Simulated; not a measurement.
A run. Input:

Input:
```yaml
crystal:
  lattice:
    - [4.9988179352, 0.0, 0.0]
    - [-2.4994089676, 4.3291033208, 0.0]
    - [0.0, 0.0, 4.0319638783]
  atoms:
    - { symbol: Y, position: [0.0, 0.0, 0.0] }
    - { symbol: Cu, position: [0.3333333333, 0.6666666667, 0.0] }
    - { symbol: Cu, position: [0.6666666667, 0.3333333333, 0.0] }
    - { symbol: Cu, position: [0.5, 0.0, 0.5] }
    - { symbol: Cu, position: [0.5, 0.5, 0.5] }
    - { symbol: Cu, position: [0.0, 0.5, 0.5] }
kpoints:
  mp_grid: { grid: [10, 10, 10] }
  band_path:
    path:
      - [[0.0, 0.0, 0.0], [0.5, 0.0, 0.0], [0.3333333333, 0.3333333333, 0.0], [0.0, 0.0, 0.0], [0.0, 0.0, 0.5], [0.5, 0.0, 0.5], [0.3333333333, 0.3333333333, 0.5], [0.0, 0.0, 0.5]]  # Γ-M-K-Γ-A-L-H-A
      - [[0.5, 0.0, 0.5], [0.5, 0.0, 0.0]]  # L-M
      - [[0.3333333333, 0.3333333333, 0.5], [0.3333333333, 0.3333333333, 0.0]]  # H-K
    npoints: 12
hamiltonian:
  xc: r2scan
  pseudopotentials: { kind: paw }
scf:
  n_extra_bands: 12
  convergence: { dr2_threshold: 0.0000000001 }
  occupations: { method: gaussian, width: 0.1 }
checkpoint: { write: metal.run }
output:
  forces: true
  stress: true
  eigenvalues: true
  cutoff_correction: 700 eV
  dos:
    e_range: [-15.0, 12.0]
    de: 0.05
    nscf_kmesh: { grid: [14, 14, 15] }
    projected: { site_lists: { cell: [Cu, Y] } }
```

Output (shortened):

```
Pseudopotential: Y, paw, valence charge 11
Pseudopotential: Cu, paw, valence charge 19
Functional definition: r2SCAN
Crystal: 6 atoms, lattice volume = 87.253 Å³
Basis set: ecut = 500 eV, 2217 PW (Γ), exchange–correlation on 160×160×120 points (64 copies of the dense FFT grid, shifted against one another)
Bands: 65, of which v1, the nominal top of the filled ones, is band 53 counted from 1 (52 counted from 0)
Symmetry: 24 space group operations
Space group: P6/mmm (ITA 191), of the structure as read, at distance tolerance 4.4e-5 Å
k-points: 84 of 1000
SCF iter   1: F=—  HF=-37017.237994 eV  |F-HF|=—  |Δ(HF+E_count)|=         —  Δρ=4.08e-2  dr2=1.08e0  dr2_τ=1.08e-2  ethr=1.77e-3  ⟨swp⟩=5.1  Hψ=16409  notcnv=0  defer=191
preconditioner: auto → Kerker (q_TF=auto, 2.818 Å⁻¹)
SCF iter   2: F=—  HF=-37017.201067 eV  |F-HF|=—  |Δ(HF+E_count)|=   3.69e-2  Δρ=2.11e-2  dr2=1.78e-1  dr2_τ=8.79e-3  ethr=1.01e-3  ⟨swp⟩=2.0  Hψ=9155  notcnv=0  defer=451
SCF iter   3: F=—  HF=-37017.121278 eV  |F-HF|=—  |Δ(HF+E_count)|=   7.98e-2  Δρ=9.84e-3  dr2=1.19e-1  dr2_τ=2.69e-4  ethr=1.68e-4  ⟨swp⟩=2.0  Hψ=9110  notcnv=0  defer=451
SCF iter   4: F=—  HF=-37017.099874 eV  |F-HF|=—  |Δ(HF+E_count)|=   2.14e-2  Δρ=4.03e-3  dr2=1.64e-2  dr2_τ=2.06e-4  ethr=1.12e-4  ⟨swp⟩=1.1  Hψ=6317  notcnv=0  defer=450
SCF iter   5: F=—  HF=-37017.099949 eV  |F-HF|=—  |Δ(HF+E_count)|=   7.50e-5  Δρ=3.88e-3  dr2=9.70e-3  dr2_τ=1.13e-4  ethr=1.55e-5  ⟨swp⟩=2.0  Hψ=7478  notcnv=0  defer=448
SCF iter   6: F=—  HF=-37017.100171 eV  |F-HF|=—  |Δ(HF+E_count)|=   2.22e-4  Δρ=1.31e-3  dr2=3.20e-3  dr2_τ=2.49e-5  ethr=9.15e-6  ⟨swp⟩=2.0  Hψ=7218  notcnv=0  defer=448
SCF iter   7: F=—  HF=-37017.099668 eV  |F-HF|=—  |Δ(HF+E_count)|=   5.03e-4  Δρ=4.52e-4  dr2=8.84e-5  dr2_τ=4.36e-6  ethr=3.02e-6  ⟨swp⟩=2.0  Hψ=7429  notcnv=0  defer=448
SCF iter   8: F=—  HF=-37017.099863 eV  |F-HF|=—  |Δ(HF+E_count)|=   1.95e-4  Δρ=1.36e-4  dr2=2.48e-5  dr2_τ=1.77e-7  ethr=8.34e-8  ⟨swp⟩=2.0  Hψ=9498  notcnv=0  defer=448
SCF iter  15: F=-37017.099878 eV  HF=-37017.099878 eV  |F-HF|=8.73e-11  |Δ(HF+E_count)|=  2.91e-11  Δρ=3.21e-7  dr2=5.64e-11  dr2_τ=8.59e-13  ethr=1.00e-12  ⟨swp⟩=9.0  Hψ=21547  notcnv=0
SCF 1 converged in 15 iterations: F = -37017.099878 eV  dr2 = 5.64e-11
NSCF: frozen V_eff on 111 k-points
NSCF: frozen V_eff on 192 k-points
SCF converged after 15 iterations
Free energy (F): -37017.099878 eV
Harris-Foulkes:  -37017.099878 eV  (|F-HF|=8.73e-11)
Internal energy: -37017.083104 eV  (E = F + TS)
E sigma→0 (E₀):  -37017.091491 eV
Entropy (-TS):   -0.016774 eV (-2.796 meV/atom)
Estimated correction to a cutoff of 700 eV: -0.006451 eV
Fermi energy:    15.005440 eV
--- Per-component energies (eV) ---
  E_band       = -2175.576146
  E_kinetic    = 1804.238688
  E_local      = -24626.984220  (includes V_loc(G=0)·N_el)
  E_nonlocal   = 2012.333850
  E_hartree    = 10955.316189
  E_xc         = -589.016244
  E_vxc        = -849.584496  (∫ρ·V_xc dr)
  E_paw        = -11220.871128  (= ΣΔE_a)
  E_vpaw       = -2484.296386  (= ΣTr[D̂ρ^β])
  E_aug_tail   = 0.000771  (compensation charges beyond the density's cutoff)
  E_vtau       = 58.081902  (kinetic-family band-sum trace: ∫τ·v_τ [+ j·A + Jᵃ·Aᵃ] dr)
  E_ewald      = -15350.441517
  E_core_change = -1.659493  (= ΣΔE_core)
  E_smearing   = -0.016774  (= −TS)
  E_closure    =  0.000000  (closes the sum)
  Σ components = -37017.099878   (vs F -37017.099878, Δ=0.00e0)
  [band-id]    e_kinetic+e_local+e_nonlocal+2·e_hartree+e_vxc+e_vpaw+e_augmentation_tail+e_vtau = -2175.577513   (vs E_band -2175.576146, Δ=-1.37e-3)
--- Forces (eV/Å), atoms counted from 1 ---
  atom   1  Y      0.00000000     0.00000000     0.00000000
  atom   2  Cu     0.00000000     0.00000000     0.00000000
  atom   3  Cu     0.00000000     0.00000000     0.00000000
  atom   4  Cu     0.00000000     0.00000000     0.00000000
  atom   5  Cu     0.00000000     0.00000000     0.00000000
  atom   6  Cu     0.00000000     0.00000000     0.00000000
  max |Σ_I F_I| component: 2.31e-18 eV/Å
--- Stress (GPa, compression-positive) ---
        0.001073       0.000000       0.000000
        0.000000       0.001073       0.000000
        0.000000       0.000000       0.014330
  P = ⅓ Tr σ = 0.0055 GPa (0.055 kbar)
--- Band table (eV; the first three rows and the last of 84) ---
  k-point 0: bands = ["-101.7980", "-101.7964", "-101.6436", "-101.6345", "-101.6345", "-57.6335", "-57.6143", "-57.6143", "-57.6088", "-57.6078", "-57.6078", "-57.5011", "-57.4793", "-57.4793", "-57.4515", "-57.4515", "-57.4385", "-57.4357", "-57.4032", …
  k-point 1: bands = ["-101.7980", "-101.7964", "-101.6436", "-101.6345", "-101.6345", "-57.6315", "-57.6151", "-57.6151", "-57.6111", "-57.6075", "-57.6075", "-57.4987", "-57.4794", "-57.4794", "-57.4507", "-57.4507", "-57.4405", "-57.4357", "-57.4033", …
  k-point 2: bands = ["-101.7979", "-101.7964", "-101.6438", "-101.6345", "-101.6345", "-57.6262", "-57.6171", "-57.6171", "-57.6168", "-57.6069", "-57.6069", "-57.4930", "-57.4798", "-57.4798", "-57.4487", "-57.4487", "-57.4459", "-57.4357", "-57.4037", …
  k-point 83: bands = ["-101.7970", "-101.7969", "-101.6399", "-101.6387", "-101.6345", "-57.6228", "-57.6194", "-57.6170", "-57.6151", "-57.6128", "-57.6044", "-57.4719", "-57.4666", "-57.4598", "-57.4536", "-57.4514", "-57.4438", "-57.4429", "-57.4353", …
```

Cost: about 2.7 core-minutes (a rough figure) on shared cores.

The first step of the workflow began from a Materials Project structure, measured or hypothetical; the Crystallography Open Database files this formula in space group No. 191, but the cells were not matched. Whether it is the stable phase at ambient conditions was not checked. Symmetry was held in the r²SCAN relaxation; whether a distortion lowers the energy is not shown. The run is not spin-polarised. Scalar-relativistic: spin–orbit coupling is off unless named, which matters more the heavier the elements.

Potentials: the later of the program's two PAW sets.

The program is a plane-wave DFT code.
